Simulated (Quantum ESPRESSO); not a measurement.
ScAl(ClO)2 (changed cell): field gradients at the nuclei

```yaml
crystal:
  lattice:
    - [3.31185, 0.00000, 0.00000]
    - [0.00000, 3.81505, 0.00000]
    - [0.00000, 0.00000, 8.95974]
  atoms:
    - { symbol: Sc, position: [0.50000, 0.00000, 0.89747] }
    - { symbol: Al, position: [0.00000, 0.50000, 0.10124] }
    - { symbol: Cl, position: [0.00000, 0.00000, 0.69020] }
    - { symbol: Cl, position: [0.50000, 0.50000, 0.28735] }
    - { symbol: O, position: [0.50000, 0.50000, 0.97326] }
    - { symbol: O, position: [0.00000, 0.00000, 0.05049] }
```
The cell was made here from a computed Materials Project entry: one of 2 Al replaced by Sc, cell and atoms relaxed (PBE without dispersion, pw.x of a modified build of Quantum ESPRESSO, symmetry kept). The parent is AlClO in Pmmn; whether this form has been observed was not checked. The swapped cell is a model, not a known phase. Stability against distortions was not tested. The layers lie 3.6 Å apart; this gap hangs on dispersion, and neither it nor the stacking was checked against the measured crystal. The run has no spin polarisation.

Computed: field gradients by PBE PAW (JTH datasets; density from pw.x of Quantum ESPRESSO, gradients reconstructed from it by a script), 25 Ha, k-mesh 7×6×3 through Γ.

```
site          site symmetry  Vzz (10²¹ V/m²)   η_Q  ∣C_Q∣ (MHz)
------------  -------------  ---------------  ----  -----------
Sc (atom 1)             mm2            -2.71  0.20  14.4 (⁴⁵Sc)
Al (atom 2)             mm2             0.98  0.65  3.48 (²⁷Al)
Cl1 (atom 3)            mm2            -3.06  0.65  6.04 (³⁵Cl)
Cl2 (atom 4)            mm2           -10.78  0.63  21.3 (³⁵Cl)
O1 (atom 5)             mm2             3.98  0.00   2.46 (¹⁷O)
O2 (atom 6)             mm2             3.53  0.98   2.19 (¹⁷O)
```

Quadrupole moments taken as inputs (sizes, barn, from the tables of PySCF and pymatgen): ⁴⁵Sc 0.22, ²⁷Al 0.1466, ³⁵Cl 0.0817, ¹⁷O 0.0256.

Principal values are ordered |Vxx| ≤ |Vyy| ≤ |Vzz|, η = (Vxx − Vyy)/Vzz, and C_Q = eQVzz/h is given by its size. Cores are frozen. Against all-electron runs on small test molecules, this scheme's |Vzz| missed by −11 % on Sc, −7 % on Al, −3 to −9 % on Cl, −2 to +6 % on O. Where η passes 0.9 the sign of Vzz means little.
